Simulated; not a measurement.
## CaI: what symmetry allows forces and stress to be

```yaml
crystal:
  lattice:
    - [4.14682, 0.00000, 0.00000]
    - [-2.07341, 3.59125, 0.00000]
    - [0.00000, 0.00000, 4.57623]
  atoms:
    - { symbol: Ca, position: [0.00000, 0.00000, 0.50000] }
    - { symbol: I, position: [0.66667, 0.33333, 0.08195] }
```

All numbers below come from DFT PBE, scalar-relativistic, plane waves, PAW.

Settings: cutoff 420 eV, Γ-centred mesh 12×12×8 on the computed 2-atom cell, Gaussian smearing of 0.10 eV; no spin polarisation.

This distorted cell has space group P3m1, with 6 operations.

Without a calculation: in which directions can each atom feel a force?

A force must be left unchanged by every operation that keeps its atom in place, so it lies in the space that those operations leave fixed. Atoms that the group maps onto each other feel forces of one size.
```
atom site symmetry operations at the site equivalent to atom allowed force (Cartesian)
 Ca1            3m.                       6                   1   along (0.00, 0.00, 1.00)
  I2            3m.                       6                   2   along (0.00, 0.00, 1.00)
```

That leaves 2 independent force components of 6, tied by 1 condition that the forces sum to zero, so 1 remains. A relaxation in this cell that keeps the symmetry moves the atoms in these directions alone.

And the stress tensor?

It must be invariant under the point group, which leaves 2 independent components: yz, xz, xy vanish; xx = yy.

Do the computed values obey this?

Yes. Forces (eV/Å):
```
Ca1  0.000  0.000  0.853
I2   0.000  0.000 -0.853
```

Stress (GPa, compression positive, xx yy zz yz xz xy): 1.30 1.30 1.71 0.00 0.00 0.00. The program imposes the same operations on density, forces and stress, so this confirms the analysis and is no independent test of the calculation.

 Spin polarisation was left out, and a magnetic state may lie lower.

The PBE single point behind this (2 atoms in its input) took 9.8 s of wall time on one thread (processor not recorded). The program was a development build.
